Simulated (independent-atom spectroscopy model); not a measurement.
# X-ray reflectivity of HfN / In / GaN

Model calculation of the specular X-ray reflectivity by Parratt recursion with Névot-Croce roughness and Henke factors; no beam divergence or background; θ is the grazing angle of incidence, not 2θ. Photon energy 8047.8 eV; layers from the top.

```
layer  density (g/cm³)  thickness (nm)  roughness of its top (nm)
  HfN            12.56            9.13                       0.13
   In             6.29            31.1                       0.55
  GaN             6.15       substrate                       0.11
```

```tsv
θ (°)	log₁₀ R
0.07	-0.01
0.09	-0.01
0.11	-0.02
0.13	-0.02
0.15	-0.02
0.17	-0.03
0.19	-0.03
0.21	-0.03
0.23	-0.04
0.25	-0.04
0.27	-0.05
0.29	-0.06
0.31	-0.07
0.33	-0.08
0.35	-0.10
0.37	-0.14
0.39	-0.17
0.41	-0.22
0.43	-0.28
0.45	-0.34
0.47	-0.42
0.49	-0.53
0.51	-0.66
0.53	-0.80
0.55	-0.96
0.57	-1.16
0.59	-1.40
0.61	-1.64
0.63	-1.83
0.65	-1.99
0.67	-2.10
0.69	-2.06
0.71	-1.96
0.73	-1.89
0.75	-1.88
0.77	-1.87
0.79	-1.85
0.81	-1.85
0.83	-1.87
0.85	-1.93
```

The reflectivity stays below one half from 0.45° on. Away from its ends the grid shows 1 minimum deeper than 0.02 in log₁₀ R, and log₁₀ R is -1.9 at 0.85°.
